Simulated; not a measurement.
Input:

Input:
```yaml
crystal:
  lattice:
    - [7.23681, 0.0, 0.0]
    - [0.0, 7.23681, 0.0]
    - [0.0, 0.0, 8.11971]
  atoms:
    - { symbol: Y, position: [0.68091, 0.18091, 0.22378] }
    - { symbol: Y, position: [0.31909, 0.81909, 0.77622] }
    - { symbol: Y, position: [0.81909, 0.68091, 0.22378] }
    - { symbol: Y, position: [0.18091, 0.31909, 0.77622] }
    - { symbol: Y, position: [0.31909, 0.81909, 0.22378] }
    - { symbol: Y, position: [0.68091, 0.18091, 0.77622] }
    - { symbol: Y, position: [0.18091, 0.31909, 0.22378] }
    - { symbol: Y, position: [0.81909, 0.68091, 0.77622] }
    - { symbol: Y, position: [0.0, 0.0, 0.5] }
    - { symbol: Y, position: [0.5, 0.5, 0.5] }
    - { symbol: Si, position: [0.11476, 0.61476, 0.5] }
    - { symbol: Si, position: [0.88524, 0.38524, 0.5] }
    - { symbol: Si, position: [0.38524, 0.11476, 0.5] }
    - { symbol: Si, position: [0.61476, 0.88524, 0.5] }
    - { symbol: B, position: [0.1718, 0.03925, 0.0] }
    - { symbol: B, position: [0.8282, 0.96075, 0.0] }
    - { symbol: B, position: [0.96075, 0.1718, 0.0] }
    - { symbol: B, position: [0.03925, 0.8282, 0.0] }
    - { symbol: B, position: [0.6718, 0.46075, 0.0] }
    - { symbol: B, position: [0.3282, 0.53925, 0.0] }
    - { symbol: B, position: [0.46075, 0.3282, 0.0] }
    - { symbol: B, position: [0.53925, 0.6718, 0.0] }
    - { symbol: B, position: [0.09092, 0.59092, 0.0] }
    - { symbol: B, position: [0.90908, 0.40908, 0.0] }
    - { symbol: B, position: [0.40908, 0.09092, 0.0] }
    - { symbol: B, position: [0.59092, 0.90908, 0.0] }
    - { symbol: B, position: [0.0, 0.0, 0.1608] }
    - { symbol: B, position: [0.0, 0.0, 0.8392] }
    - { symbol: B, position: [0.5, 0.5, 0.8392] }
    - { symbol: B, position: [0.5, 0.5, 0.1608] }
kpoints:
  mp_grid: { grid: [6, 6, 5] }
hamiltonian:
  xc: r2scan
  pseudopotentials: { kind: paw }
scf:
  occupations: { method: gaussian, width: 0.05 }
relax:
  f_tol: 0.01
  max_steps: 60
  cell: { stress_tol: 0.015 }
output: { eigenvalues: true }
```

Output (shortened):

```
Pseudopotential: Y, paw, valence charge 11
Pseudopotential: Si, paw, valence charge 4
Pseudopotential: B, paw, valence charge 3
Functional definition: r2SCAN
Crystal: 30 atoms, lattice volume = 425.241 Å³
Basis set: ecut = 500 eV, 10797 PW (Γ), exchange–correlation on 216×216×240 points (64 copies of the dense FFT grid, shifted against one another)
Bands: 117, of which v1, the nominal top of the filled ones, is band 87 counted from 1 (86 counted from 0)
Symmetry: 16 space group operations
Space group: P4/mbm (ITA 127), of the structure as read, at distance tolerance 7.5e-5 Å
k-points: 30 of 180
SCF 1 converged in 8 iterations: F = -43680.963840 eV  dr2 = 6.24e-8
relax step   1: F+E_penalty+E_count = -43680.96383996 eV  Δ(F+E_penalty+E_count) = +0.000e0 eV  max|allowed force component| = 3.519e-2 eV/Å  Δτ_max = 0.0000 Å  P = +0.011 GPa  Ω = 425.241 Å³  (8 SCF iters, dr2 threshold 1.00e-7 eV, accepted)
Crystal: 30 atoms, lattice volume = 425.591 Å³
SCF 2 converged in 7 iterations: F = -43680.961494 eV  dr2 = 8.50e-9
relax step   2: F+E_penalty+E_count = -43680.96149422 eV  Δ(F+E_penalty+E_count) = +2.346e-3 eV  max|allowed force component| = 8.340e-2 eV/Å  Δτ_max = 0.0103 Å  P = +0.012 GPa  Ω = 425.591 Å³  energy of the carried Pulay correction = -7.432e-5 eV  (7 SCF …
Crystal: 30 atoms, lattice volume = 425.242 Å³
SCF 3 converged in 10 iterations: F = -43680.964213 eV  dr2 = 1.55e-12
relax step   3: F+E_penalty+E_count = -43680.96421326 eV  Δ(F+E_penalty+E_count) = -3.733e-4 eV  max|allowed force component| = 2.520e-2 eV/Å  Δτ_max = 0.0026 Å  P = +0.028 GPa  Ω = 425.242 Å³  energy of the carried Pulay correction = -3.037e-7 eV  (10 SCF iters, accepted)
Crystal: 30 atoms, lattice volume = 425.566 Å³
SCF 4 converged in 5 iterations: F = -43680.964063 eV  dr2 = 2.08e-8
relax step   4: F+E_penalty+E_count = -43680.96406312 eV  Δ(F+E_penalty+E_count) = +1.501e-4 eV  max|allowed force component| = 2.249e-2 eV/Å  Δτ_max = 0.0021 Å  P = -0.085 GPa  Ω = 425.566 Å³  energy of the carried Pulay correction = -6.910e-5 eV  (5 SCF …
Crystal: 30 atoms, lattice volume = 425.291 Å³
SCF 5 converged in 8 iterations: F = -43680.964274 eV  dr2 = 2.00e-12
relax step   5: F+E_penalty+E_count = -43680.96427388 eV  Δ(F+E_penalty+E_count) = -6.062e-5 eV  max|allowed force component| = 4.507e-3 eV/Å  Δτ_max = 0.0010 Å  P = +0.003 GPa  Ω = 425.291 Å³  energy of the carried Pulay correction = -1.073e-5 eV  (8 SCF iters, accepted)
Crystal: 30 atoms, lattice volume = 425.291 Å³
SCF 6 converged in 4 iterations: F = -43680.964286 eV  dr2 = 1.69e-12
relax step   6: F+E_penalty+E_count = -43680.96428637 eV  Δ(F+E_penalty+E_count) = -1.248e-5 eV  max|allowed force component| = 4.508e-3 eV/Å  Δτ_max = 0.0000 Å  P = +0.003 GPa  Ω = 425.291 Å³  stress off target by 4.14e-3 GPa  SCF on the basis re-selected at …
SCF converged after 4 iterations
Stability not checked: this state was not tested for a lower state beside it, because too few of the mixer's solves of this state at the end of the SCF gave a …
Free energy (F): -43680.964286 eV
Harris-Foulkes:  -43680.964286 eV  (|F-HF|=7.28e-12)
Internal energy: -43680.953372 eV  (E = F + TS)
E sigma→0 (E₀):  -43680.958829 eV
Entropy (-TS):   -0.010914 eV (-0.364 meV/atom)
Fermi energy:    11.402134 eV
--- Per-component energies (eV) ---
  E_band       = -740.694690
  E_kinetic    = 4012.309186
  E_local      = -6066.817174  (includes V_loc(G=0)·N_el)
  E_nonlocal   = 771.209664
  E_hartree    = 2018.177716
  E_xc         = -2407.297873
  E_vxc        = -3102.741910  (∫ρ·V_xc dr)
  E_paw        = -31774.819804  (= ΣΔE_a)
  E_vpaw       = -549.996269  (= ΣTr[D̂ρ^β])
  E_aug_tail   = 0.000026  (compensation charges beyond the density's cutoff)
  E_vtau       = 158.986330  (kinetic-family band-sum trace: ∫τ·v_τ [+ j·A + Jᵃ·Aᵃ] dr)
  E_ewald      = -10231.574775
  E_core_change = -2.140339  (= ΣΔE_core)
  E_smearing   = -0.010914  (= −TS)
  E_closure    = 0.000000  (closes the sum)
  Σ components = -43680.964286   (vs F -43680.964286, Δ=0.00e0)
--- Forces (eV/Å), atoms counted from 1 ---
  atom   1  Y     -0.00018260    -0.00018260    -0.00001578
  atom   2  Y      0.00018260     0.00018260     0.00001578
  atom   3  Y      0.00018260    -0.00018260    -0.00001578
  atom   4  Y     -0.00018260     0.00018260     0.00001578
  atom   5  Y      0.00018260     0.00018260    -0.00001578
  atom   6  Y     -0.00018260    -0.00018260     0.00001578
  atom   7  Y     -0.00018260     0.00018260    -0.00001578
  atom   8  Y      0.00018260    -0.00018260     0.00001578
  atom   9  Y      0.00000000     0.00000000     0.00000000
  atom  10  Y      0.00000000     0.00000000     0.00000000
  atom  11  Si    -0.00041718    -0.00041718     0.00000000
  atom  12  Si     0.00041718     0.00041718     0.00000000
  atom  13  Si     0.00041718    -0.00041718     0.00000000
  atom  14  Si    -0.00041718     0.00041718     0.00000000
  atom  15  B      0.00091373     0.00009396     0.00000000
  atom  16  B     -0.00091373    -0.00009396     0.00000000
  atom  17  B     -0.00009396     0.00091373     0.00000000
  atom  18  B      0.00009396    -0.00091373     0.00000000
  atom  19  B      0.00091373    -0.00009396     0.00000000
  atom  20  B     -0.00091373     0.00009396     0.00000000
  atom  21  B     -0.00009396    -0.00091373     0.00000000
  atom  22  B      0.00009396     0.00091373     0.00000000
  atom  23  B      0.00006735     0.00006735     0.00000000
  atom  24  B     -0.00006735    -0.00006735     0.00000000
  atom  25  B     -0.00006735     0.00006735     0.00000000
  atom  26  B      0.00006735    -0.00006735     0.00000000
  atom  27  B      0.00000000     0.00000000     0.00450783
  atom  28  B      0.00000000     0.00000000    -0.00450783
  atom  29  B      0.00000000     0.00000000    -0.00450783
  atom  30  B      0.00000000     0.00000000     0.00450783
  max |Σ_I F_I| component: 3.76e-17 eV/Å
--- Stress (GPa, compression-positive) ---
        0.002138       0.000000       0.000000
        0.000000       0.002138       0.000000
        0.000000       0.000000       0.004138
  P = ⅓ Tr σ = 0.0028 GPa (0.028 kbar)
--- Band table (eV; the first three rows and the last of 30) ---
  k-point 0: bands = ["-32.2295", "-32.2106", "-32.2005", "-32.2005", "-32.1940", "-32.1881", "-32.1881", "-32.1818", "-32.0315", "-32.0257", "-11.9130", "-11.8980", "-11.8980", "-11.8681", "-11.8195", "-11.8195", "-11.8134", "-11.8054", "-11.7984", …
  k-point 1: bands = ["-32.2279", "-32.2123", "-32.2003", "-32.2003", "-32.1938", "-32.1883", "-32.1883", "-32.1820", "-32.0315", "-32.0256", "-11.9156", "-11.8925", "-11.8781", "-11.8781", "-11.8114", "-11.8114", "-11.8031", "-11.7915", "-11.7847", …
  k-point 2: bands = ["-32.2240", "-32.2165", "-32.1999", "-32.1999", "-32.1934", "-32.1887", "-32.1887", "-32.1823", "-32.0315", "-32.0253", "-11.9196", "-11.9156", "-11.8254", "-11.8254", "-11.7991", "-11.7943", "-11.7943", "-11.7788", "-11.7586", …
  k-point 29: bands = ["-32.2080", "-32.2080", "-32.2005", "-32.2005", "-32.1967", "-32.1967", "-32.1920", "-32.1920", "-32.0279", "-32.0279", "-11.8510", "-11.8510", "-11.8281", "-11.8281", "-11.7927", "-11.7927", "-11.7594", "-11.7594", "-11.7301", …
--- Relaxed structure (5 steps of the walk, 3 accepted, 1 SCFs on fresh bases) ---
  F+E_penalty+E_count = -43680.96428637 eV   max|allowed force component| = 4.508e-3 eV/Å   (the final SCF, on the basis selected at the relaxed cell)
  cell:  # Å, volume = 425.2913 Å³
    - [7.23746831141271, 0.0, 0.0]
    - [0.0, 7.23746831141271, 0.0]
    - [0.0, 0.0, 8.11919793658876]
  atoms:
    - { symbol: Y, position: [0.6810608604491454, 0.18106086044914535, 0.22352604672311946] }
    - { symbol: Y, position: [0.3189391395508547, 0.8189391395508546, 0.7764739532768806] }
    - { symbol: Y, position: [0.8189391395508546, 0.6810608604491454, 0.22352604672311946] }
    - { symbol: Y, position: [0.18106086044914535, 0.3189391395508547, 0.7764739532768806] }
    - { symbol: Y, position: [0.3189391395508547, 0.8189391395508546, 0.22352604672311946] }
    - { symbol: Y, position: [0.6810608604491454, 0.18106086044914535, 0.7764739532768806] }
    - { symbol: Y, position: [0.18106086044914535, 0.3189391395508547, 0.22352604672311946] }
    - { symbol: Y, position: [0.8189391395508546, 0.6810608604491454, 0.7764739532768806] }
    - { symbol: Y, position: [0.0, 0.0, 0.5] }
    - { symbol: Y, position: [0.5, 0.5, 0.5] }
    - { symbol: Si, position: [0.11465603913893123, 0.6146560391389311, 0.5] }
    - { symbol: Si, position: [0.8853439608610688, 0.38534396086106876, 0.5] }
    - { symbol: Si, position: [0.38534396086106876, 0.11465603913893123, 0.5] }
    - { symbol: Si, position: [0.6146560391389311, 0.8853439608610688, 0.5] }
    - { symbol: B, position: [0.17178970178830982, 0.03924967543119415, 0.0] }
    - { symbol: B, position: [0.8282102982116902, 0.9607503245688057, 0.0] }
    - { symbol: B, position: [0.9607503245688057, 0.17178970178830982, 0.0] }
    - { symbol: B, position: [0.03924967543119415, 0.8282102982116902, 0.0] }
    - { symbol: B, position: [0.6717897017883099, 0.4607503245688058, 0.0] }
    - { symbol: B, position: [0.3282102982116901, 0.5392496754311942, 0.0] }
    - { symbol: B, position: [0.4607503245688058, 0.3282102982116901, 0.0] }
    - { symbol: B, position: [0.5392496754311942, 0.6717897017883099, 0.0] }
    - { symbol: B, position: [0.0909046313383083, 0.5909046313383083, 0.0] }
    - { symbol: B, position: [0.9090953686616916, 0.40909536866169166, 0.0] }
    - { symbol: B, position: [0.40909536866169166, 0.0909046313383083, 0.0] }
    - { symbol: B, position: [0.5909046313383083, 0.9090953686616916, 0.0] }
    - { symbol: B, position: [0.0, 0.0, 0.16103067527390533] }
    - { symbol: B, position: [0.0, 0.0, 0.8389693247260949] }
    - { symbol: B, position: [0.5, 0.5, 0.8389693247260949] }
    - { symbol: B, position: [0.5, 0.5, 0.16103067527390533] }
```

Cost: very roughly 21 core-minutes on shared cores.

The workflow started from a Materials Project entry (that database holds measured and hypothetical structures alike); the Crystallography Open Database copy checked does not list it. Its standing as an ambient phase is unchecked. The cell was relaxed with r²SCAN under the symmetry of its start; whether a distortion lowers the energy is not shown. The run is not spin-polarised. Spin–orbit coupling is left out wherever it is not named.

Potentials: the later of the program's two PAW sets.

The program is a plane-wave DFT code.
